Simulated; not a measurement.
**Sn2TeAs2 and its competing phases**

Theory: DFT PBE, scalar-relativistic, plane waves, PAW. All cells share a 420 eV cutoff and Γ-centred k meshes spaced at most about 0.3 Å⁻¹ (about 0.25 or finer for metals, 2π included). No spin polarisation.

Energies over the elements count from the elements' standard structures at the same level, with no fitted energy shifts. The references include grey tin.

Temperature and zero-point effects are left out. Weakly bound directions are ill-defined at this level, which has no dispersion term (Sn2TeAs2 P4mm). These runs have no spin–orbit coupling, which can matter for Te. In Sn4As3 R-3m an odd number of electrons in the primitive cell allows no gap without spin; a larger cell or a magnetic state could open one. The reference forms of As and Te are held partly by dispersion forces, which this level lacks.

The competitors are the elements and 10 reference phases of this chemical system (from databases or known types, among them Sn3As, Sn3As4, Sn3Te, Sn4As3, SnAs, SnTe, SnTe3, Te3As2), relaxed at the same level; other known phases may be missing.

The candidate was reached from: random cell.

```
Sn Te As
1.0
     3.72997    0.00000    0.00000
     0.00000    3.72997    0.00000
     0.00000    0.00000   10.74103
Sn Te As
2 1 2
Direct
  0.50000 0.50000 0.40117
  0.00000 0.00000 0.90502
  0.00000 0.00000 0.25314
  0.00000 0.00000 0.64719
  0.50000 0.50000 0.73648
```

Question: Into what would it decompose?

Answer: Its formation energy is 0.135 eV/atom. The lowest competing mixture at this composition is this:

```json
{"phase": "As", "space group": "-", "source": "element", "share of atoms": "0.2500", "ΔE_f (eV/atom)": "-0.0010"}
{"phase": "Sn4As3", "space group": "R-3m (No. 166)", "source": "COD", "share of atoms": "0.3500", "ΔE_f (eV/atom)": "-0.074"}
{"phase": "SnTe", "space group": "Fm-3m (No. 225)", "source": "Materials Project", "share of atoms": "0.4000", "ΔE_f (eV/atom)": "-0.288"}
```

The lowest database cell of As (-0.0010) lies slightly below the reference, hence the non-zero entry.

The mixture lies at -0.141 eV/atom, and the candidate lies 0.28 eV/atom above it. The candidate matches no cell in the subsets of the Crystallography Open Database and the Materials Project at hand. The margin is far too high for a likely synthesis.
